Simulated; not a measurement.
### Question
LaAs (rock salt, Fm-3m) is relaxed with DFT-r²SCAN with PAW potentials. What lattice parameters of the conventional cell result?

### Answer
a = 6.201 Å.

### Question
Is it a metal or does it have a gap at this level?

### Answer
A gap of 0.08 eV, indirect.

The first step of the workflow began from a Materials Project structure, measured or hypothetical; the Crystallography Open Database files this formula in space group No. 225, but the cells were not matched. Whether it is the stable phase at ambient conditions was not checked. The cell was relaxed with r²SCAN under the symmetry of its start; its stability against distortions is not shown here. Scalar-relativistic: spin–orbit coupling is off unless named, which matters more the heavier the elements.

Potentials: the later of the program's two PAW sets.
